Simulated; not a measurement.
ScAg:
```cif
data_AgSc
_chemical_formula_sum 'Sc1 Ag1'
_space_group_name_H-M_alt 'Pm-3m'
_space_group_IT_number 221
_space_group_name_Hall '-P 4 2 3'
_cell_length_a 3.43700
_cell_length_b 3.43700
_cell_length_c 3.43700
_cell_angle_alpha 90.000
_cell_angle_beta 90.000
_cell_angle_gamma 90.000
loop_
_atom_site_label
_atom_site_type_symbol
_atom_site_symmetry_multiplicity
_atom_site_Wyckoff_symbol
_atom_site_fract_x
_atom_site_fract_y
_atom_site_fract_z
_atom_site_occupancy
Sc1 Sc 1 b 0.50000 0.50000 0.50000 1
Ag1 Ag 1 a 0.00000 0.00000 0.00000 1
```

Relaxed with PBE.

**Question.** Which orbitals make up the states near the Fermi level in PBE in a plane-wave PAW code?

**Answer.** Within 0.5 eV of the Fermi level: Sc 3d 77 %, outside the projected shells 13 %. Projections are on Löwdin-orthogonalised atomic valence shells; empty p or d shells of many metals are not among them.

**Question.** Tabulate the density of states.

**Answer.** States/eV per cell of 2 atoms, in 0.25 eV bins, energy from the Fermi level.

```csv
E (eV),total,Ag 4d,Sc 3d,Sc 4s
-6.85,0.00,0.00,0.00,0.00
-6.60,0.07,0.00,0.00,0.04
-6.35,0.15,0.00,0.00,0.07
-6.10,0.22,0.01,0.00,0.10
-5.85,0.33,0.05,0.00,0.13
-5.60,2.73,2.09,0.12,0.28
-5.35,10.19,8.81,0.42,0.44
-5.10,10.01,9.36,0.39,0.08
-4.85,9.93,9.47,0.29,0.03
-4.60,5.42,5.08,0.11,0.07
-4.35,2.22,1.92,0.05,0.10
-4.10,1.02,0.72,0.03,0.12
-3.85,0.46,0.12,0.04,0.13
-3.60,0.49,0.11,0.06,0.14
-3.35,0.54,0.10,0.08,0.16
-3.10,0.60,0.09,0.11,0.16
-2.85,0.64,0.10,0.14,0.14
-2.60,0.76,0.12,0.19,0.11
-2.35,0.92,0.14,0.28,0.07
-2.10,0.84,0.11,0.33,0.07
-1.85,0.75,0.08,0.35,0.09
-1.60,0.52,0.04,0.24,0.11
-1.35,0.51,0.04,0.21,0.14
-1.10,0.84,0.05,0.45,0.19
-0.85,1.42,0.06,0.87,0.23
-0.60,1.55,0.08,0.94,0.22
-0.35,1.63,0.09,1.01,0.19
-0.10,1.41,0.07,0.95,0.08
0.15,2.12,0.08,1.58,0.04
0.40,5.14,0.23,4.43,0.02
0.65,0.62,0.02,0.53,0.00
0.90,2.37,0.06,2.08,0.03
1.15,2.84,0.06,2.61,0.05
1.40,2.55,0.05,2.34,0.06
1.65,2.94,0.06,2.67,0.08
1.90,2.29,0.07,2.02,0.08
2.15,4.81,0.19,4.37,0.10
2.40,3.80,0.11,3.44,0.08
2.65,0.89,0.02,0.66,0.06
2.90,0.61,0.01,0.44,0.04
3.15,0.67,0.01,0.46,0.05
3.40,2.22,0.01,1.35,0.46
3.65,1.45,0.01,0.69,0.27
3.90,1.12,0.01,0.41,0.18
4.15,0.95,0.01,0.27,0.12
4.40,0.70,0.00,0.17,0.09
4.65,0.66,0.00,0.12,0.08
```

The first step of the workflow began from a Materials Project structure, measured or hypothetical; the Crystallography Open Database files this formula in space group No. 221, but the cells were not matched. Its standing as an ambient phase is unchecked. Symmetry was held in the PBE relaxation; whether a distortion lowers the energy is not shown. The run is not spin-polarised. Spin–orbit coupling is left out wherever it is not named.

Potentials: the later of the program's two PAW sets.
